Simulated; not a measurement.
CuCl (zinc blende, F-43m) at seven volumes, plane-wave PAW PBEsol, scaled uniformly. One row is withheld.

```csv
V (Å³/atom),P (GPa),gap on the k-mesh (eV)
16.839,7.54,0.77
17.394,4.55,0.69
17.949,?,?
18.504,0.00,0.55
19.059,-1.72,0.50
19.614,-3.15,0.44
20.169,-4.33,0.39
```

Problem. Fit the shown pressures and predict the withheld one.

Solution. P = (3/2)B₀(x^(7/2) − x^(5/2))[1 + (3/4)(B′ − 4)(x − 1)] with x = (V₀/V)^(2/3). Least squares on the six rows gives V₀ = 18.504 Å³/atom, B₀ = 62.7 GPa, B′ = 5.15. At V = 17.949, x = 1.0205 and P = 2.07 GPa. The run itself gave 2.07 GPa.

Problem. Do the same for the gap.

Solution. A parabola in y = ln(V/V₀) gives E_g = 0.55 + (-2.1)y + (2)y² eV; at y = -0.0305 that is 0.62 eV. The run gave 0.62 eV.

Symmetry was held in the PBEsol relaxation. The run is not spin-polarised.

Potentials: the later of the program's two PAW sets.
